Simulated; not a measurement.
A short materials screen. The energy that a pulse needs to warm a small volume, and the thermal time constant, scale with heat capacity per volume.

The reference row is AlN. A cube of 10 nm edge is warmed by 100 K from 300 K, with the heat capacity held at its 300 K value. All rows have a gap.

Methods, by column: C_V, highest phonon, zero-point energy, vibrational entropy: PBE, harmonic phonons over the whole zone; volume per atom: PBE, relaxed cell.

Runs started from generated or typed cells of the structure named: CaF2; AlN. Spin–orbit coupling is left out unless named.

Definitions used: share of the Dulong–Petit value = C_V/24.94; C per volume = C_V/(0.6022 V); energy = C per volume × edge³ × ΔT, with 1 nm³ = 10⁻²¹ cm³.

```csv
crystal,C_V at 300 K (J/(K·mol of atoms)),V (Å³/atom),highest phonon (cm⁻¹),zero-point energy (meV/atom),vibrational entropy at 300 K (J/(K·mol of atoms)),share of 3R (%),C per volume (J/(K·cm³)),energy (fJ)
MgF2 (rutile),20.6,11.38,590,57,20.0,(withheld),(withheld),(withheld)
CaF2 (fluorite),22.2,13.95,448,44,24.8,(withheld),(withheld),(withheld)
CdF2 (fluorite),22.8,13.72,376,38,30.3,(withheld),(withheld),(withheld)
MgH2 (rutile),12.0,10.25,1463,134,10.8,48,1.944,0.19
"AlN (wurtzite), reference",15.5,10.65,882,95,10.7,62,2.417,0.24
```

**Question.** Complete the blanks.

**Answer.** 
- MgF2: share of 3R: 100 × 20.6/24.94 = 83 %; heat capacity per volume: 20.6/(0.6022 × 11.38) = 3.006 J/(K·cm³); energy: 3.006 × 10³ × 100 × 10⁻⁶ = 0.30 fJ.
- CaF2: share of 3R: 100 × 22.2/24.94 = 89 %; heat capacity per volume: 22.2/(0.6022 × 13.95) = 2.643 J/(K·cm³); energy: 2.643 × 10³ × 100 × 10⁻⁶ = 0.26 fJ.
- CdF2: share of 3R: 100 × 22.8/24.94 = 91 %; heat capacity per volume: 22.8/(0.6022 × 13.72) = 2.760 J/(K·cm³); energy: 2.760 × 10³ × 100 × 10⁻⁶ = 0.28 fJ.

Ranking by heat capacity per volume, lowest first: MgH2 (1.944 ± 0.10), AlN (2.417 ± 0.13), CaF2 (2.643 ± 0.14) ≈ CdF2 (2.760 ± 0.15), MgF2 (3.006 ± 0.16). The ± follows from allowances picked for this note (C_V 2 %, volume per atom 4 %, 3 % for the model), carried to first order and added in quadrature; ≈ joins neighbours closer than their two ± added in quadrature. On this figure 1 of 4 candidates do clearly better than the reference.

Constant-volume harmonic values; C_P is higher, by little in stiff crystals and by several percent in soft ones. Where several phases of a formula are at hand, those over 0.1 eV/atom above the lowest were not drawn (by r²SCAN where it compared them, else by the largest value; a layered or molecular lowest phase counts only with a dispersion term); other phases could lie lower still. The rows are a sample and no shortlist: familiar crystals first, some related and some not, whatever their agreement with measurement; tables with many equal figures were not kept. Limits of the draw: crystals with a gap; no unfamiliar magnets, and cubic perovskites only if shown or known to be stable. As a rule kept out of such tables: 4f compounds, open-shell compounds run without a Hubbard term, cells found unstable in the tests at hand, cells close to a higher symmetry, and runs set to a pressure or over 12 % in volume from the crystal's fullest run.
